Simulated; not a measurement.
FGe:
```xyz
4
Lattice="4.2845 0.0000 0.0000 -2.1423 3.7105 0.0000 0.0000 0.0000 35.0000" Properties=species:S:1:pos:R:3 pbc="T T F"
Ge     0.0000     2.4737    17.2073
Ge     2.1423     1.2368    17.7927
F      0.0000     2.4737    15.4359
F      2.1423     1.2368    19.5641
```
The layer is periodic in x and y and isolated along z.

Relaxed with PBE.

Task: Tabulate the total density of states from PBE in a plane-wave PAW code.

Result: States/eV per cell of 4 atoms, means over 0.25 eV bins, energy of the bin centre from the Fermi level.

| E (eV) | total |
|---|---|
| -7.85 | 1.35 |
| -7.60 | 1.41 |
| -7.35 | 1.09 |
| -7.10 | 1.01 |
| -6.85 | 1.05 |
| -6.60 | 1.26 |
| -6.35 | 0.38 |
| -6.10 | 0.00 |
| -5.85 | 0.00 |
| -5.60 | 0.00 |
| -5.35 | 0.00 |
| -5.10 | 0.00 |
| -4.85 | 6.24 |
| -4.60 | 9.10 |
| -4.35 | 5.87 |
| -4.10 | 2.78 |
| -3.85 | 11.95 |
| -3.60 | 4.08 |
| -3.35 | 3.22 |
| -3.10 | 1.75 |
| -2.85 | 0.91 |
| -2.60 | 0.59 |
| -2.35 | 0.41 |
| -2.10 | 0.34 |
| -1.85 | 1.26 |
| -1.60 | 1.25 |
| -1.35 | 1.35 |
| -1.10 | 1.86 |
| -0.85 | 1.22 |
| -0.60 | 0.82 |
| -0.35 | 0.61 |
| -0.10 | 0.38 |
| 0.15 | 0.02 |
| 0.40 | 0.06 |
| 0.65 | 0.08 |
| 0.90 | 0.13 |
| 1.15 | 0.19 |
| 1.40 | 0.31 |
| 1.65 | 1.65 |
| 1.90 | 1.29 |
| 2.15 | 1.38 |
| 2.40 | 1.45 |
| 2.65 | 1.47 |
| 2.90 | 1.41 |
| 3.15 | 1.35 |
| 3.40 | 1.36 |
| 3.65 | 1.71 |
| 3.90 | 2.09 |
| 4.15 | 1.43 |
| 4.40 | 1.03 |
| 4.65 | 0.91 |

Space group P-3m1 (capped honeycomb (chair)-type). The layer was typed in or built on a layer type; whether it exists free-standing was not checked. Symmetry was held in the PBE relaxation; whether a distortion lowers the energy is not shown. The valence and conduction bands do not overlap but touch at Γ, in a pair that symmetry keeps degenerate. Spin–orbit coupling is left out; it can split this pair and open a gap.

Potentials: the later of the program's two PAW sets.
